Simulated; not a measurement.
Input and command of a calculation (plane waves; scalar-relativistic PAW potentials unless the input names others):

```yaml
crystal:
  lattice:
    - [0.0, 0.0, 6.5888103718]
    - [4.443238269, 4.6562778039, 0.0]
    - [-4.443238269, 4.6562778039, 0.0]
  atoms:
    - { symbol: Mg, position: [0.7416597969, 0.25, 0.75] }
    - { symbol: Mg, position: [0.7416597969, 0.75, 0.25] }
    - { symbol: Ba, position: [0.2680925828, 0.25, 0.25] }
    - { symbol: Ba, position: [0.2680925828, 0.75, 0.75] }
    - { symbol: Se, position: [-0.0638211424, 0.5, 0.0] }
    - { symbol: Se, position: [-0.0638211424, 0.0, 0.5] }
    - { symbol: S, position: [0.5540687627, 0.5, 0.5] }
    - { symbol: S, position: [0.5540687627, 0.0, 0.0] }
kpoints:
  mp_grid: { grid: [4, 4, 4] }
hamiltonian:
  xc: rpbe
  dispersion: d3bj
scf:
  occupations: { method: gaussian, width: 0.02 }
output:
  forces: true
  eigenvalues: true
  stress: true
```

```bash
dft run input.yaml --threads 1 --pin off --max-ram 2560MiB --backend cpu --events-out ev --progress --plain --runs-dir out
```

Abridged log:
```
Pseudopotentials: kind: paw
Pseudopotential: Mg, paw, valence charge 10, recommended cutoff 420 eV (normal)
Pseudopotential: Ba, paw, valence charge 10, recommended cutoff 420 eV (normal)
Pseudopotential: Se, paw, valence charge 16, recommended cutoff 420 eV (normal)
Pseudopotential: S, paw, valence charge 6, recommended cutoff 420 eV (normal)
Functional definition: RPBE
Crystal: 8 atoms, lattice volume = 272.631 Å³
Basis set: ecut = 420 eV, 5327 PW (Γ), exchange–correlation on 90×90×90 points (8 copies of the dense FFT grid, shifted against one another)
Bands: 51, of which v1, the nominal top of the filled ones, is band 42 counted from 1 (41 counted from 0)
Symmetry: 8 space group operations
Space group: Pmm2 (ITA 25), of the structure as read, at distance tolerance 6.5e-5 Å
k-points: 21 of 64 (time reversal used)
Initial density: superposition of atomic densities (neutral atoms: chi_scale 0, normalization atom), corrected by the library's trained network
Initial wavefunctions: pseudopotential atomic-orbital guess
Functional: x = rpbe, c = pbe(β = 0.06672455)
SCF iter   1: F=—  HF=-28554.275668 eV  |F-HF|=—  |Δ(HF+E_count)|=         —  Δρ=2.10e-3  dr2=1.44e-2  ethr=1.77e-3  ⟨swp⟩=12.2  Hψ=5503  notcnv=0  defer=2
SCF iter   2: F=—  HF=-28554.276555 eV  |F-HF|=—  |Δ(HF+E_count)|=   8.87e-4  Δρ=1.17e-3  dr2=4.68e-3  ethr=1.72e-5  ⟨swp⟩=2.4  Hψ=1838  notcnv=0  defer=67
SCF iter   3: F=—  HF=-28554.278244 eV  |F-HF|=—  |Δ(HF+E_count)|=   1.69e-3  Δρ=2.89e-4  dr2=6.75e-4  ethr=5.57e-6  ⟨swp⟩=2.5  Hψ=1646  notcnv=0  defer=46
automatic band count: iteration 3 solves 50 bands in place of 51: the levels show a gap, and the empty bands left out lie too high to hold charge; the band table lists the bands solved (type scf.n_extra_bands for more)
SCF iter   4: F=—  HF=-28554.278522 eV  |F-HF|=—  |Δ(HF+E_count)|=   2.77e-4  Δρ=1.14e-4  dr2=8.11e-5  ethr=8.04e-7  ⟨swp⟩=2.0  Hψ=1947  notcnv=0  defer=46
SCF iter   5: F=—  HF=-28554.278686 eV  |F-HF|=—  |Δ(HF+E_count)|=   1.65e-4  Δρ=5.23e-5  dr2=1.42e-5  ethr=9.65e-8  ⟨swp⟩=2.0  Hψ=1947  notcnv=0  defer=46
SCF iter   6: F=—  HF=-28554.278730 eV  |F-HF|=—  |Δ(HF+E_count)|=   4.36e-5  Δρ=2.03e-5  dr2=1.88e-6  ethr=1.69e-8  ⟨swp⟩=2.0  Hψ=1847  notcnv=0  defer=46
SCF iter   7: F=—  HF=-28554.278740 eV  |F-HF|=—  |Δ(HF+E_count)|=   1.03e-5  Δρ=5.92e-6  dr2=1.30e-7  ethr=2.24e-9  ⟨swp⟩=2.0  Hψ=1855  notcnv=0  defer=46
SCF iter   8: F=-28554.278742 eV  HF=-28554.278741 eV  |F-HF|=4.27e-8  |Δ(HF+E_count)|=   1.13e-6  Δρ=1.67e-6  dr2=8.42e-9  ethr=1.19e-10  ⟨swp⟩=10.8  Hψ=4916  notcnv=0
SCF 1 converged in 8 iterations: F = -28554.278742 eV  dr2 = 8.42e-9
SCF converged after 8 iterations
Free energy (F): -28554.278742 eV
Harris-Foulkes:  -28554.278741 eV  (|F-HF|=4.27e-8)
Internal energy: -28554.278742 eV  (E = F + TS)
E sigma→0 (E₀):  -28554.278742 eV
Fermi energy:    5.258412 eV
  E_disp       = -9.195648  (pairwise vdW)
--- Forces (eV/Å), atoms counted from 1 ---
  atom   1  Mg     0.00000000     0.00000000    -0.01244469
  atom   2  Mg     0.00000000     0.00000000    -0.01244469
  atom   3  Ba     0.00000000     0.00000000    -0.00431418
  atom   4  Ba     0.00000000     0.00000000    -0.00431418
  atom   5  Se     0.00000000     0.00000000     0.15055539
  atom   6  Se     0.00000000     0.00000000     0.15055539
  atom   7  S      0.00000000     0.00000000    -0.13376230
  atom   8  S      0.00000000     0.00000000    -0.13376230
--- Stress (GPa, compression-positive) ---
       -5.873360       0.000000       0.000000
        0.000000      -5.757812       0.000000
        0.000000       0.000000      -6.066098
  P = ⅓ Tr σ = -5.8991 GPa (-58.991 kbar)
```

Apart from outputs, empty bands and the relaxation, which only the reference makes, the input differs from a reference run on usual settings in hamiltonian.dispersion: not typed → "d3bj"; hamiltonian.xc: "pbe" → "rpbe"; basis.ecutwfc: 420 → not typed. The reference, at the same geometry, ended its own course with pressure 0.06 GPa, largest force 0.004 eV/Å, gap on the mesh 1.53 eV. This run converged in 8 SCF iterations with a total energy on another zero, pressure -5.90 GPa, largest force 0.151 eV/Å, gap on the mesh 1.76 eV.

Time: 24 s on 1 thread of Arm Neoverse V2, on a shared host, peak memory 0.54 GiB.